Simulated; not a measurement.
An input:

Input:
```yaml
crystal:
  lattice:
    - [4.4404480227, 0.0, 0.0]
    - [0.0, 4.4404480227, 0.0]
    - [0.0, 0.0, 4.4404480227]
  atoms:
    - { symbol: B, position: [0.25, 0.0, 0.5] }
    - { symbol: B, position: [0.5, 0.25, 0.0] }
    - { symbol: B, position: [0.5, 0.75, 0.0] }
    - { symbol: B, position: [0.75, 0.0, 0.5] }
    - { symbol: B, position: [0.0, 0.5, 0.75] }
    - { symbol: B, position: [0.0, 0.5, 0.25] }
    - { symbol: N, position: [0.25, 0.5, 0.0] }
    - { symbol: N, position: [0.0, 0.25, 0.5] }
    - { symbol: N, position: [0.0, 0.75, 0.5] }
    - { symbol: N, position: [0.75, 0.5, 0.0] }
    - { symbol: N, position: [0.5, 0.0, 0.75] }
    - { symbol: N, position: [0.5, 0.0, 0.25] }
kpoints:
  mp_grid: { grid: [6, 6, 6] }
basis: { xc_grid: 2 }
hamiltonian:
  xc: pbe
  pseudopotentials: { kind: paw }
scf:
  occupations: { method: gaussian, width: 0.01 }
relax:
  f_tol: 0.01
  max_steps: 60
  cell: { stress_tol: 0.03 }
output: { eigenvalues: true }
```

**Question.** How many symmetry operations and irreducible k-points will the run report?

**Answer.** 48 operations, 20 of 216 k-points.

**Question.** With a cutoff of 420 eV, how many plane waves at Γ?

**Answer.** 1743.

It took very roughly 14 core-seconds on shared server cores.

Space group Pm-3n. The start of the workflow was typed in or built on a structure type; neither database checked (COD, Materials Project) lists it. It is none of the well-known phases of BN: layered hexagonal (space group No. 194), zinc-blende (216) or wurtzite (186). Symmetry was held in the PBE relaxation; whether a distortion lowers the energy is not shown.

Potentials: the later of the program's two PAW sets.

The program is a plane-wave DFT code.
